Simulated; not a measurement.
LaP:
```xyz
2
Lattice="0.0000 3.0363 3.0363 3.0363 0.0000 3.0363 3.0363 3.0363 0.0000" Properties=species:S:1:pos:R:3 pbc="T T T"
P      3.0363     3.0363     3.0363
La     0.0000     0.0000     0.0000
```

Relaxed with r²SCAN.

Problem. Give charges and volumes of the independent atoms from Bader basins, plane-wave PAW r²SCAN.

Solution. 

```
atom  Bader charge (e)  Bader volume (Å³)
----  ----------------  -----------------
P1               -1.73               33.5
La2              +1.73               22.5
```

Space group Fm-3m (rock salt). The workflow started from an entry of the Crystallography Open Database (COD). Its standing as an ambient phase is unchecked. The r²SCAN relaxation kept the symmetry of its start; whether a distortion lowers the energy is not shown. Scalar-relativistic: spin–orbit coupling is off unless named, which matters more the heavier the elements.

Potentials: the later of the program's two PAW sets.
